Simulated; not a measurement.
A plane-wave DFT run (scalar-relativistic PAW potentials unless the input names others): input and command.

```yaml
crystal:
  lattice:
    - [4.3181295787, 0.0, 0.0]
    - [-2.1590647893, 3.739609912, 0.0]
    - [0.0, 0.0, 7.9732105871]
  atoms:
    - { symbol: Ga, position: [0.3333333333, 0.6666666667, 0.25] }
    - { symbol: Ga, position: [0.6666666667, 0.3333333333, 0.75] }
    - { symbol: Pt, position: [0.0, 0.0, 0.25] }
    - { symbol: Pt, position: [0.0, 0.0, 0.75] }
    - { symbol: Pt, position: [0.3333333333, 0.6666666667, 0.5732749208] }
    - { symbol: Pt, position: [0.6666666667, 0.3333333333, 0.0732749208] }
    - { symbol: Pt, position: [0.3333333333, 0.6666666667, 0.9267250792] }
    - { symbol: Pt, position: [0.6666666667, 0.3333333333, 0.4267250792] }
kpoints:
  mp_grid: { grid: [12, 12, 6] }
hamiltonian:
  xc: pbe
scf:
  occupations: { method: tetrahedron_uncorrected }
output:
  forces: true
  eigenvalues: true
  stress: true
accuracy: low
```

```bash
dft run input.yaml --threads 1 --pin off --max-ram 2560MiB --backend cpu --events-out ev --progress --plain --runs-dir out
```

Abridged log:
```
Basis set: ecut = 420 eV, 2553 PW (Γ), exchange–correlation on 60×60×108 points (8 copies of the dense FFT grid, shifted against one another)
Bands: 81, of which v1, the nominal top of the filled ones, is band 67 counted from 1 (66 counted from 0)
Symmetry: 24 space group operations
k-points: 76 of 864
SCF iter   1: F=—  HF=-82706.247723 eV  |F-HF|=—  |Δ(HF+E_count)|=         —  Δρ=5.31e-3  dr2=3.67e-2  ethr=1.77e-3  ⟨swp⟩=6.1  Hψ=20729  notcnv=0  defer=200
SCF iter   2: F=—  HF=-82706.248934 eV  |F-HF|=—  |Δ(HF+E_count)|=   1.21e-3  Δρ=2.46e-3  dr2=2.68e-3  ethr=2.74e-5  ⟨swp⟩=2.0  Hψ=9676  notcnv=0  defer=558
SCF iter   3: F=—  HF=-82706.249886 eV  |F-HF|=—  |Δ(HF+E_count)|=   9.53e-4  Δρ=1.35e-3  dr2=8.78e-4  ethr=2.00e-6  ⟨swp⟩=2.0  Hψ=6049  notcnv=0  defer=558
SCF iter   4: F=—  HF=-82706.250335 eV  |F-HF|=—  |Δ(HF+E_count)|=   4.49e-4  Δρ=1.33e-4  dr2=2.04e-5  ethr=6.55e-7  ⟨swp⟩=2.0  Hψ=8612  notcnv=0  defer=558
SCF iter   5: F=—  HF=-82706.250342 eV  |F-HF|=—  |Δ(HF+E_count)|=   6.88e-6  Δρ=5.23e-5  dr2=4.06e-6  ethr=1.52e-8  ⟨swp⟩=2.0  Hψ=9372  notcnv=0  defer=558
SCF iter   6: F=—  HF=-82706.250342 eV  |F-HF|=—  |Δ(HF+E_count)|=   1.75e-7  Δρ=2.88e-5  dr2=1.10e-6  ethr=3.03e-9  ⟨swp⟩=2.0  Hψ=9372  notcnv=0  defer=558
SCF iter   7: F=—  HF=-82706.250341 eV  |F-HF|=—  |Δ(HF+E_count)|=   6.43e-7  Δρ=1.04e-5  dr2=2.06e-7  ethr=8.24e-10  ⟨swp⟩=2.0  Hψ=9372  notcnv=0  defer=558
SCF iter   8: F=-82706.250341 eV  HF=-82706.250341 eV  |F-HF|=3.64e-9  |Δ(HF+E_count)|=  8.73e-11  Δρ=2.86e-6  dr2=1.55e-8  ethr=7.46e-11  ⟨swp⟩=6.6  Hψ=23239  notcnv=0
SCF 1 converged in 8 iterations: F = -82706.250341 eV  dr2 = 1.55e-8
SCF converged after 8 iterations
Free energy (F): -82706.250341 eV
Harris-Foulkes:  -82706.250341 eV  (|F-HF|=3.64e-9)
Internal energy: -82706.249879 eV  (E = F + TS)
E sigma→0 (E₀):  -82706.250341 eV
Entropy (-TS):   -0.000462 eV (-0.058 meV/atom)
Fermi energy:    18.712036 eV
--- Forces (eV/Å), atoms counted from 1 ---
  atom   1  Ga     0.00000000     0.00000000     0.00000000
  atom   2  Ga     0.00000000     0.00000000     0.00000000
  atom   3  Pt     0.00000000     0.00000000     0.00000000
  atom   4  Pt     0.00000000     0.00000000     0.00000000
  atom   5  Pt     0.00000000     0.00000000    -0.00508808
  atom   6  Pt     0.00000000     0.00000000    -0.00508808
  atom   7  Pt     0.00000000     0.00000000     0.00508808
  atom   8  Pt     0.00000000     0.00000000     0.00508808
--- Stress (GPa, compression-positive) ---
        0.055229       0.000000       0.000000
        0.000000       0.055229       0.000000
        0.000000       0.000000       0.145256
  P = ⅓ Tr σ = 0.0852 GPa (0.852 kbar)
```

Apart from outputs, empty bands and the relaxation, which only the reference makes, the input differs from a reference run on usual settings in accuracy: not typed → "low"; scf.occupations.width: 0.1 → not typed; scf.occupations.method: "gaussian" → "tetrahedron_uncorrected"; basis.ecutwfc: 420 → not typed. The reference, at the same geometry, ended its own course with pressure 0.00 GPa, largest force 0.000 eV/Å, no gap on the mesh. This run converged in 8 SCF iterations with an energy at zero smearing 6.92 meV/atom above the reference's, pressure 0.09 GPa, largest force 0.005 eV/Å, no gap on the mesh. 

Time: 19 s on 1 thread of Intel(R) Xeon(R) 6975P-C (Granite Rapids) (shared host), peak memory 0.78 GiB.